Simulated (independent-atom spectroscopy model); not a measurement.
Calculated thin-foil intensities (RBEB ionisation, xraylib yields and rates) for an ideal detector. Only a fixed set of main lines is modelled (Kα, Kβ; from Sc Lℓ, Lη, Lα, Lβ1-4,6,15, Lγ1-3; from Gd Mα and Mβ, which are rough), and Siegbahn partners within 80 eV are merged at their weighted mean. Lines under 0.5 % are left out. Conditions: 200 keV beam, spectrum up to 10 keV.

**Question.** Every element of the compound shows at least one peak. Which elements are present, and in what ratio?

| energy (keV) | relative intensity |
| --- | --- |
| 1.293 | 4.3 |
| 1.339 | 1.6 |
| 1.481 | 100.0 |
| 1.523 | 0.50 |
| 1.526 | 43.0 |
| 1.598 | 5.8 |
| 2.905 | 0.61 |
| 3.286 | 16.4 |
| 3.313 | 48.0 |
| 3.487 | 6.4 |
| 3.559 | 1.7 |
| 3.590 | 5.6 |
| 3.714 | 1.8 |
| 3.922 | 0.72 |

In this model the signal per atom, relative to the largest, is 1.00 for the peak at 1.481, 0.985 for the peak at 3.286, 0.960 for the peak at 3.313.

**Answer.** K₃InBr₆. Assignments: 1.293 Br Lℓ, 1.339 Br Lη, 1.481 Br Lα1,2, 1.523 Br Lβ6, 1.526 Br Lβ1, 1.598 Br Lβ3,4, 2.905 In Lℓ, 3.286 In Lα1,2, 3.313 K Kα1,2, 3.487 In Lβ1, 3.559 In Lβ3,4, 3.590 K Kβ1,3, 3.714 In Lβ2,15, 3.922 In Lγ1. Intensity over signal per atom gives Br 100.0/1.00 ≈ 100, In 16.4/0.985 ≈ 17, K 48.0/0.960 ≈ 50, in the ratio 6 : 1 : 3.
